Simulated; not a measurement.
## How the vibrations of Ga₂Pt change with volume

All numbers below come from DFT LDA, scalar-relativistic, plane waves, PAW. Cutoff 420 eV, 12×12×12 k-points (Γ-centred), Fermi-Dirac smearing of 0.15 eV. No spin polarisation. Phonons by linear response, acoustic sum rule imposed.

Relaxed structure:
```xyz
3
Lattice="0.0000 2.9357 2.9357 2.9357 0.0000 2.9357 2.9357 2.9357 0.0000" Properties=species:S:1:pos:R:3 pbc="T T T"
Ga    1.4678    1.4678    1.4678
Ga    4.4035    4.4035    4.4035
Pt    0.0000    0.0000    0.0000
```

In a metal, frequencies depend on the k mesh and the smearing, soft modes most. Spin–orbit coupling is left out, which can shift energies with elements as heavy as these.

Cells at 0.98 and 1.02 times the equilibrium volume were relaxed in shape and atoms as far as symmetry leaves them free; γ = −d ln ν / d ln V, modes matched by rank.

Problem. Give the optical frequencies at Γ (cm⁻¹) at the three volumes and the mode Grüneisen parameters.

Solution.
```tsv
0.98 V	V	1.02 V	γ	degeneracy
180	171	162	2.64	3
182	174	167	2.14	3
```

Problem. What pressures hold the two strained cells, and what bulk modulus follows?

Solution. 2.97 GPa at 0.98 V and -2.60 GPa at 1.02 V, so B = −dP/d ln V ≈ 139 GPa.

Wall time of the runs, where recorded: LDA single point (2 runs, 3 atoms), 3.5 to 3.6 s each; LDA cell relaxation (3 atoms), 20 s; LDA phonon run (3 runs), 54 to 79 s each. They ran on one thread of Arm Neoverse V2. Each time covers all that its run computed. The hosts were shared with other jobs. The program was a development build.
